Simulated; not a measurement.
Data:

B2O3:
```
B2O3
1.0
    4.40362     0.00000     0.00000
   -2.20181     3.81364     0.00000
    0.00000     0.00000     8.89433
B O
6 9
Cartesian
  2.14269   2.26904   6.90275
  1.36722   0.72110   0.97320
  3.09551   0.82350   3.93797
  0.89370   2.99015   1.99158
 -0.05912   1.54460   7.92113
 -0.83459   3.09254   4.95635
 -0.64056   2.02231   4.11381
  0.77072   2.24775   7.07858
 -0.13016   3.35723   1.14903
  2.07165   0.45641   4.78052
  1.56125   1.79133   1.81575
  2.97253   1.56590   7.74530
 -1.79858   3.11523   5.92955
  0.40323   0.69841   0.00000
  3.59716   0.00000   2.96478
```

This is the PBE-relaxed structure. x, y and z are the axes in which the lattice vectors are written.

Question: All from plane-wave PAW PBE, unless another level is named. Predict the formation energy from the elements (no fitted shifts).

Answer: -2.35 eV/atom.

Question: And the smallest direct gap on the standard path?

Answer: 6.48 eV.

Question: Next, the band gap?

Answer: 6.29 eV (indirect).

Question: What about the valence-band maximum?

Answer: off the standard path, at k = (0.000, 0.427, 0.490).

Question: Next, the conduction-band minimum?

Answer: on the Γ–A line, 94 % of the way from Γ (2 equivalent valleys).

Space group P3_121. The first step of the workflow began from a Materials Project structure, measured or hypothetical; the Crystallography Open Database files this formula in space group No. 152, but the cells were not matched. Its standing as an ambient phase is unchecked. The PBE relaxation kept the symmetry of its start; whether a distortion lowers the energy is not shown. The references are the lowest solids computed at this level, not always the standard phases (solids in place of the gases).

Potentials: the earlier of the program's two PAW sets.
